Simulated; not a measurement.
According to PBE (plane waves, PAW), V₂O₃ in the corundum structure (R-3c) relaxes to a = 4.852 Å, c = 14.316 Å. V has 6 nearest neighbours from 1.97 Å (octahedral). Against the elements it lies at -2.25 eV/atom, with no fitted shifts.

Electronic character: metallic (no gap). The magnetic state found is ferromagnetic. The net moment is 0.45 μB per atom.

The bulk modulus is 225 GPa.

The cell was relaxed with PBE under the symmetry of its start. Magnetic state: ferromagnetic, chosen from 5 collinear starts compared on coarse meshes (ties went to the first, and starts can fall back to one state), not a proven ground state. No Hubbard U is applied. The compound may be a true metal, but semilocal functionals without U, or a wrong spin order, can also close a gap. The references are the lowest solids computed at this level, not always the standard phases (solids in place of the gases).

Potentials: the earlier of the program's two PAW sets.
